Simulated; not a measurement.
**Trial inputs on Li3Sb**

All trials start from this input:

```yaml
crystal:
  lattice:
    - [0.0, 3.2795, 3.2795]
    - [3.2795, 0.0, 3.2795]
    - [3.2795, 3.2795, 0.0]
  atoms:
    - { symbol: Li, position: [0.5, 0.5, 0.5] }
    - { symbol: Li, position: [0.25, 0.25, 0.25] }
    - { symbol: Li, position: [0.75, 0.75, 0.75] }
    - { symbol: Sb, position: [0.0, 0.0, 0.0] }
basis:
  ecutwfc: 420
kpoints:
  mp_grid: { grid: [4, 4, 4] }
hamiltonian:
  xc: pbe
scf:
  occupations: { method: gaussian, width: 0.1 }
output:
  forces: true
  stress: true
  eigenvalues: true
```

Command:

```bash
dft run input.yaml --threads 1 --pin off --max-ram 1331MiB --backend cpu --events-out ev --progress --plain --runs-dir out
```

The run converges in 7 SCF iterations on 8 irreducible k-points: pressure -0.09 GPa, gap on the sampled k-points 0.70 eV.

These settings were drawn at random to show what each does; none of the numbers is a converged property of the crystal. Each trial's input is given as a difference from the reference's; energies are extrapolated to zero smearing where there is one, and pressure is positive in compression. Charged cells sit in a uniform background, and their pressures hang on that convention.

Question: Trial 1 (origin moved):

```diff
 crystal:
   atoms:
-    - { symbol: Li, position: [0.5, 0.5, 0.5] }
-    - { symbol: Li, position: [0.25, 0.25, 0.25] }
-    - { symbol: Li, position: [0.75, 0.75, 0.75] }
-    - { symbol: Sb, position: [0.0, 0.0, 0.0] }
+    - { symbol: Li, position: [1.185, 1.454, 1.049] }
+    - { symbol: Li, position: [0.935, 1.204, 0.799] }
+    - { symbol: Li, position: [1.435, 1.704, 1.299] }
+    - { symbol: Sb, position: [0.685, 0.954, 0.549] }
+total_charge: 0.25
 kpoints:
-  mp_grid: { grid: [4, 4, 4] }
+  mp_grid: { grid: [1, 2, 1], shift: [0, 0, 0.5] }
 scf:
+  lower_state_search: standard
+  eigensolver: { real_solve: false }
+  convergence: { dr2_threshold: "1e-2 eV" }
+  max_iter: 77
```

What does the program give?

Answer: The run converges in 6 SCF iterations on 2 irreducible k-points: pressure 1.74 GPa (with the neutralising background of the charged cell), largest force 0.071 eV/Å, no gap. It warns that the SCF threshold is loose for the forces; that the SCF threshold is loose for the stress; that the mesh lowers the symmetry.

Question: Trial 2:

```diff
 basis:
-  ecutwfc: 420
+  ecutwfc: "18 Ry"
 scf:
+  n_extra_bands: 0
+  max_iter: 67
 output:
+  dos: { method: smearing }
```

What does the program give?

Answer: The program refuses the input:

```text
Error: inconsistent input (scf.n_extra_bands, scf.occupations.method): n_bands = 12 leaves no empty band above the 12 bands per channel that the deck's 24 electrons occupy, and the occupations search for the Fermi level (a smearing at a finite width, or tetrahedra): a level found among occupied bands alone can fill a metal as an insulator …
```

Next try, with these keys changed back:

```diff
 scf:
-  n_extra_bands: 0
```

The run converges in 6 SCF iterations on 8 irreducible k-points: energy 403 meV per atom above the reference, pressure 0.13 GPa (unreliable at so low a cutoff), gap on the sampled k-points 0.67 eV. It warns that the cutoff lies under the recommended one, 420 eV for these potentials.

Question: Trial 3:

```diff
 kpoints:
-  mp_grid: { grid: [4, 4, 4] }
+  mp_grid: { grid: [2.5, 2, 2] }
 scf:
-  occupations: { method: gaussian, width: 0.1 }
+  occupations: { method: tetrahedron }
+  max_iter: 70
```

How does this run end?

Answer: The program refuses the input:

```text
Error: YAML parse error: error: line 14 column 21: invalid u32
```

Next try, with these keys changed back:

```diff
 kpoints:
-  mp_grid: { grid: [2.5, 2, 2] }
+  mp_grid: { grid: [4, 4, 4] }
```

The run converges in 7 SCF iterations on 8 irreducible k-points: the reference's energy to 0.01 meV per atom, pressure -0.09 GPa, gap on the sampled k-points 0.70 eV. It warns that the printed bands weren't solved further after the SCF; that forces and stress under tetrahedra may miss the energy's slope.

Question: Trial 4 (volume scaled):

```diff
 crystal:
   lattice:
-    - [0.0, 3.2795, 3.2795]
-    - [3.2795, 0.0, 3.2795]
-    - [3.2795, 3.2795, 0.0]
+    - [0.0, 2.9888647407, 2.9888647407]
+    - [2.9888647407, 0.0, 2.9888647407]
+    - [2.9888647407, 2.9888647407, 0.0]
 basis:
+  precision: f64
 kpoints:
-  mp_grid: { grid: [4, 4, 4] }
+  mp_grid: { grid: [1, 1, 1] }
 hamiltonian:
-  xc: pbe
+  xc: blyp
+  dispersion: d3bjatm
```

How does this run end?

Answer: The run converges in 7 SCF iterations on 1 irreducible k-point: pressure 45.52 GPa, gap on the sampled k-points 2.53 eV.

Question: Trial 5:

```diff
 crystal:
+  symmetry: { tolerance: 0.5 }
 basis:
+  precision: f64
 kpoints:
-  mp_grid: { grid: [4, 4, 4] }
+  mp_grid: { grid: [3, 3, 1] }
 scf:
+  max_iter: 92
 output:
-  forces: true
+  forces: false
```

What does the program give?

Answer: The program refuses the input:

```text
Error: invalid value for `crystal.symmetry.tolerance`: must be finite and in (0, 0.25); got 0.5
```

Next try, with these keys changed back:

```diff
 crystal:
-  symmetry: { tolerance: 0.5 }
```

The run converges in 6 SCF iterations on 4 irreducible k-points: energy 508 meV per atom above the reference, pressure 4.13 GPa, gap on the sampled k-points 1.04 eV. It warns that the mesh lowers the symmetry.

Question: Trial 6 (atom left out):

```diff
 crystal:
   atoms:
-    - { symbol: Li, position: [0.25, 0.25, 0.25] }
-basis:
-  ecutwfc: 420
+basis: {}
 scf:
+  mixing: { ndim: 1, preconditioner: ldos }
+  max_iter: 80
+  convergence: { dr2_threshold: "1e-5 eV" }
```

What does the program give?

Answer: The run converges in 10 SCF iterations on 8 irreducible k-points: pressure -2.90 GPa, no gap. It warns that the SCF threshold is loose for the forces; that the SCF threshold is loose for the stress.